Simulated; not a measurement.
# Notes on SrBi2O6

```xyz
9
Lattice="2.7740 4.8047 0.0000 -2.7740 4.8047 0.0000 0.0000 0.0000 5.3472" Properties=species:S:1:pos:R:3 pbc="T T T"
Sr    0.0000    0.0000    0.0000
Bi    0.0000    3.2032    2.6736
Bi    0.0000    6.4063    2.6736
O     0.7090    4.8047    1.4780
O    -1.7415    3.0164    1.4780
O     1.0325    1.7883    1.4780
O    -1.0325    1.7883    3.8692
O    -0.7090    4.8047    3.8692
O     1.7415    3.0164    3.8692
```

Level: PBE, no spin polarisation; 420 eV; 5×5×5 Γ-centred mesh; fermi-dirac occupations (width 0.0285 eV); the program, fixed geometry.

- Charges: Bader charges in e: Sr +1.68, Bi +2.44, O -1.09. In the mean Bi gives up most and O takes most.
- Forces: The largest is on O8 (and as large on other atoms): 0.10 eV/Å, components (-0.09, 0.00, 0.02). It makes 117° with the line to a nearest neighbour, Bi3 at 2.12 Å.
- Stress: The pressure is 4.5 GPa (compression positive), so with the atoms held at these fractions the cell would first expand. The principal stresses 3.1, 5.2, 5.2 GPa differ, so its shape would change too.
- Electronic structure: The gap is 1.44 eV, indirect (the least direct gap found is 1.67 eV).
- Band edges: Within 0.7 eV of the edges, the states project mainly on O p (98 %) below the gap and on O p (58 %) and Bi s (23 %) above it.
- Formation energy: -1.35 eV an atom against the elements' usual phases (free molecules for gases, crystals otherwise, with no correction for O₂ or N₂), so it is bound against them; other compounds may still compete. Relaxing would lower it.
- Contacts: Bi–O at 2.12 Å: least valence density 0.72 e/Å³ and ELF 0.30 there. Sr–O at 2.54 Å: least valence density 0.22 e/Å³ and ELF 0.09 there, a closed-shell (ionic or weak) contact. Both are smooth PAW fields, read partly inside the augmentation spheres.

Origin: a database entry at a rescaled volume. 

Timing: the run behind this (9 atoms in its input) needed 70 s of wall time on one thread (processor not recorded). The program was a development build.
